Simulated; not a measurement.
**antiAuCu3-structured Ac3Co**

The computed numbers are results of PBEsol, scalar-relativistic (collinear spin) in a plane-wave PAW code at 600 eV, 6×6×6 k-mesh, Gaussian smearing of 0.05 eV; PAW files: the program's generated set soft_2.

```
Ac Co
1.0
     5.05564    0.00000    0.00000
     0.00000    5.05564    0.00000
     0.00000    0.00000    5.05564
Ac Co
3 1
Direct
  0.00000 0.50000 0.50000
  0.50000 0.50000 0.00000
  0.50000 0.00000 0.50000
  0.00000 0.00000 0.00000
```

The start was a prototype's sites filled with these elements, not a measured cell.

Magnetic state: ferromagnetic, site spin moments Co 1.53 μB.

Cell and atoms are those of this level's equilibrium.

Path: Γ–X–M–Γ–R–X | R–M, with Γ = (0.000, 0.000, 0.000), X = (0.000, 0.500, 0.000), M = (0.500, 0.500, 0.000), R = (0.500, 0.500, 0.500) in reciprocal vectors of the calculation's cell.

Question: Is it a metal or an insulator, and if it has a gap, where are the band edges on this path?

Answer: A metal: bands cross the Fermi level.

Bands as a text map, energy in eV from the Fermi level (dashes), each leg drawn with the same width, + spin up, o spin down, # both:
```
  3.71 |  # ##   ## #   #  #    ## #o#### o oo#  #   
  3.43 |   # ##o#####  #oo##   # ###+##  #+o++#####  
  3.14 |+     #+o#   ###+# # + o######o ###+###  # ##
  2.86 |o## # ###   # ### # #o#+##    +#  ##   ######
  2.57 |   #oo o  ####o### ##          ##o#o      ##o
  2.29 |### +#oo##  o++#+## ####  #####  +oo##   #  +
  2.00 |  ##o ########      #   # ## ##   +#  ###    
  1.71 |    ###o#o#++##o  ##  #   #o####  #o#########
  1.43 |      o###     + #       # # ###+###  #  +#  
  1.14 |    oo+  #    # o o        # o###+     #   ##
  0.86 |oooo +    ## # #+o+ ooo####   # ##     ##    
  0.57 |  o +      ### ###oo   oo     ####      #    
  0.29 |ooo#ooo    #####+# ooooo+oo   oo  #      ####
  0.00 |+++o##+###oo-##ooo#++++#--+oooo#o#o#oooooo###
 -0.29 |  ++ ooooo#oooo#o#+++ ++##oooooooo#oooooo##oo
 -0.57 |+++++#####o++oo###++++++o +   +oo###    + ooo
 -0.86 |    ooo  oo#o###ooo     +# ++++##oo +++++#+##
 -1.14 |   oo#   ## #o # ooo   ooo+   ++o#      o o  
 -1.43 |oooo  ###+++++++#+oooooo +#+++##++##++++##+++
 -1.71 | ooo##+++++#+++++#+#o o++  o oo#++++  oo+++++
 -2.00 |#++++#o   #ooo#o ++++#++++#ooo#+##  ooo++  o#
 -2.29 |++++o++####+++ +o #++++ ##+++++  o##+++   o+ 
 -2.57 |    +  #+       +      #        #++#     o+  
 -2.86 |   #  #          o #     #     #         +   
 -3.14 |###  #           +  ### o #   #        o#    
 -3.43 |                        +  ###      ###+     
 -3.71 |    #             #                          
 -4.00 |   #               #   #                     
        Γ      X      M      Γ      R      XR       M
```

Spin–orbit coupling, which matters for such heavy elements, is left out. The run wasn't fully tested for a lower electronic state. Site moments are of spin, integrated over atomic spheres. Only parallel moments were tried, so the real magnetic order may be another.

Timing: the run behind this (4 atoms in its input, 3 SCF iterations) took 68 s of wall time on 4 threads (processor not recorded). The program was a development build.
